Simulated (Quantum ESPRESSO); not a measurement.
Field gradients of LiNbF$_{6}$ from the PAW reconstruction of the field gradient on a scalar-relativistic PBE ground state (a modified build of Quantum ESPRESSO, JTH datasets), 22.5 Ha, k-mesh 5×5×5 through Γ:

```xyz
8
Lattice="2.5573 1.4765 4.5570 -2.5573 1.4765 4.5570 0.0000 -2.9529 4.5570" Properties=species:S:1:pos:R:3 pbc="T T T"
Li     0.0000     0.0000     6.8355
Nb     0.0000     0.0000     0.0000
F     -1.5986     0.2278     5.6732
F      1.5986    -0.2278     7.9978
F      0.6020    -1.4983     5.6732
F     -0.6020     1.4983     7.9978
F      0.9966     1.2705     5.6732
F     -0.9966    -1.2705     7.9978
```
The geometry is a computed Materials Project entry, not a measured one. It is LiNbF6 in R-3; whether this form has been observed was not checked. Stability against distortions was not tested. Forces on the atoms reach 0.43 eV/Å at this level. The run has no spin polarisation.

Vzz is the sum of three terms, each taken along its main axis: the smooth valence density, the ions (nucleus and frozen core) with the augmentation charges of all other spheres, and the all-electron minus smooth density in the atom's own sphere. The split hangs on the datasets.  Cores are frozen. Against all-electron runs on small test molecules, this scheme's |Vzz| missed by −6 to +4 % (−29 % in KF) on F. Nb had no test against all-electron runs.

```json
[
 {"site": "Nb (atom 2)", "smooth valence density": "0.006", "ions and other spheres": "-0.006", "own sphere": "[?]", "Vzz (a.u.)": "[?]"},
 {"site": "F (atoms 3, 4, 5, 6, 7, 8)", "smooth valence density": "-0.447", "ions and other spheres": "0.551", "own sphere": "[?]", "Vzz (a.u.)": "[?]"}
]
```

Task: Some entries are withheld; supply them.

Result: 
- Nb (atom 2), own sphere: -0.052
- Nb (atom 2), Vzz (a.u.): -0.052
- F (atoms 3, 4, 5, 6, 7, 8), own sphere: 0.388
- F (atoms 3, 4, 5, 6, 7, 8), Vzz (a.u.): 0.492
